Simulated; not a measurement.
A short materials screen. When a metal or semiconductor film converts to its oxide, the product takes more or less room than the layer it consumed. Under 1 the scale is porous; far over 2 it tends to buckle or spall.

The yardstick is α-quartz SiO2. A film 10 nm thick converts fully, free to grow only along its normal.

Levels of theory: volume per atom: r²SCAN, relaxed cell; the element's atomic volume: r²SCAN, the element in its room-temperature structure; ΔH_f: r²SCAN, 0 K, against the elements in the same set-up, no fitted corrections.

Not checked to be the ambient phase: SiO2 (P6₂22, hP9); Ti2O (anti-CdI2 type). No claim is made that these are known or stable phases: TiO2 (P2₁/c, mP12). Over 15 meV/atom above the lowest phase of their formula at hand: TiO2 (P2₁/c, mP12) (41 meV/atom, r²SCAN). Known as a high-temperature phase, here as a static cell: SiO2 (P6₂22, hP9), which is β-quartz held at its full symmetry. Without thermal motion this cell is a saddle that distorts to α-quartz, so its volume and ratio need not match those of the hot crystal. Spin–orbit coupling is left out unless named. No other phase of the formula is at hand at the same level beside Ti2O (anti-CdI2 type). ΔH_f counts from the lowest computed solid of each element, oxygen or nitrogen as a molecular crystal: O (C2/m, antiferromagnetic), Si (Fd-3m), Ti (P6/mmm, the ω phase, which r²SCAN puts below the usual hcp one).

```tsv
crystal	V (Å³/atom)	atoms per host atom	V of the element (Å³/atom)	ΔH_f (eV/atom)
TiO2 (P2₁/c, mP12)	9.67	3.000	17.31	−3.258
SiO2 (P6₂22, hP9)	13.65	3.000	20.17	−2.984
Ti2O (anti-CdI2 type)	12.10	1.500	17.31	−1.966
α-quartz SiO2, reference	12.62	3.000	20.17	−2.994
```

The figures follow from the printed values by these rules: volume per host atom = V × atoms per host atom; ratio = product volume per host atom/element's volume; thickness = start × ratio.

### Question
Work out product volume per host atom, Pilling–Bedworth ratio and final thickness for SiO2 (P6₂22, hP9).

### Answer

1. product volume per host atom: 13.65 × 3.000 = 40.950 Å³
2. Pilling–Bedworth ratio: 40.950/20.17 = 2.030
3. final thickness: 10 × 2.030 = 20.3 nm

### Question
Which order results for Pilling–Bedworth ratio (lowest first)?

### Answer
The same steps for every row:

```
crystal                   product volume per host atom (Å³)  Pilling–Bedworth ratio  final thickness (nm)
------------------------  ---------------------------------  ----------------------  --------------------
TiO2 (P2₁/c, mP12)                                   29.010                   1.676                  16.8
SiO2 (P6₂22, hP9)                                    40.950                   2.030                  20.3
Ti2O (anti-CdI2 type)                                18.150                   1.049                  10.5
α-quartz SiO2, reference                             37.860                   1.877                  18.8
```

In order of Pilling–Bedworth ratio, lowest first: Ti2O (anti-CdI2 type) (1.049 ± 0.035), TiO2 (P2₁/c, mP12) (1.676 ± 0.056), α-quartz SiO2 (1.877 ± 0.062), SiO2 (P6₂22, hP9) (2.030 ± 0.067). The ± follows from allowances picked for this note (volume per atom 1 %, element's atomic volume 1 %, 3 % for the model), carried to first order and added in quadrature; ≈ joins neighbours closer than their two ± added in quadrature.

Under 1: none. From 1 to 2: TiO2 (P2₁/c, mP12), Ti2O (anti-CdI2 type), α-quartz SiO2. Over 2: SiO2 (P6₂22, hP9).

Grown layers are often amorphous and less dense than these crystals (thermal SiO2 exceeds the quartz figure). Phases over 50 meV/atom above the lowest one at hand were not drawn (by r²SCAN where it compared them, else by the largest value; a layered or molecular lowest phase counts only with a dispersion term); other phases could lie lower still. The rows are a sample and no shortlist: familiar crystals first, some related and some not, whatever their agreement with measurement; tables with many equal figures were not kept. Limits of the draw: ΔH_f under −0.1 eV/atom, no layered crystals; for ΔH_f, runs without a dispersion term and no Mn. As a rule kept out of such tables: 4f compounds, open-shell compounds run without a Hubbard term, cells found unstable in the tests at hand, cells close to a higher symmetry, and runs set to a pressure or over 12 % in volume from the crystal's fullest run.
